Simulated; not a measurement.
Te₂Rh in space group P-3m1 (No. 164; Rh on 1a, Te on 2d) at seven volumes, PBE (plane waves, PAW), shape and atoms relaxed at each. One row is withheld.

| V (Å³/atom) | P (GPa) |
|---|---|
| 22.696 | 6.01 |
| 23.444 | ? |
| 24.192 | 1.45 |
| 24.940 | 0.00 |
| 25.689 | -0.87 |
| 26.437 | -1.60 |
| 27.185 | -2.00 |

Q: Fit the shown pressures and predict the withheld one.

A: P = (3/2)B₀(x^(7/2) − x^(5/2))[1 + (3/4)(B′ − 4)(x − 1)] with x = (V₀/V)^(2/3). Least squares on the six rows gives V₀ = 24.971 Å³/atom, B₀ = 38.7 GPa, B′ = 10.90. At V = 23.444, x = 1.0430 and P = 3.39 GPa. The run itself gave 3.43 GPa.

The workflow started from an entry of the Crystallography Open Database (COD), which files this formula under 2 space groups. Whether it is the stable phase at ambient conditions was not checked. Symmetry was held in the PBE relaxation; whether a distortion lowers the energy is not shown. The run is not spin-polarised. A crystal of weakly bound layers computed without a dispersion correction: the cell and the soft elastic constants depend strongly on that. Scalar-relativistic: spin–orbit coupling is off unless named, which matters more the heavier the elements.

Potentials: the later of the program's two PAW sets.
